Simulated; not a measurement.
According to the unnamed program at the LDA level (PAW), HfO₂ in the orthorhombic phase (Pnma; Hf on 4c, O on 4c, O on 4c) relaxes to a = 5.486 Å, b = 3.256 Å, c = 6.397 Å. O on 4c has 4 nearest neighbours from 2.10 Å (tetrahedral). Against the elements it lies at -3.61 eV/atom, with no fitted shifts.

The Kohn–Sham gap is 3.24 eV (direct). The valence maximum lies at Γ and the conduction minimum at Γ. Electrons at the band edge weigh 0.57, 0.64, 1.7 mₑ (principal values). The hole mass is 0.47, 1.4, 3.1 mₑ (principal values).

An equation-of-state fit gives a bulk modulus of 274 GPa. The elastic constants imply a Debye temperature near 487 K. Born charges are Hf +4.97, O -2.51 to -2.47 e. Without the LO–TO term the highest mode at Γ lies at 87.7 meV.

The first step of the workflow began from a Materials Project structure, measured or hypothetical; the Crystallography Open Database copy checked does not list it. It is not the phase usual at ambient conditions (space group No. 14, 29). Symmetry was held in the LDA relaxation; its stability against distortions is not shown here. The run is not spin-polarised. The references are the lowest solids computed at this level, not always the standard phases (solids in place of the gases). Scalar-relativistic: spin–orbit coupling is off unless named, which matters more the heavier the elements.

Potentials: the later of the program's two PAW sets.
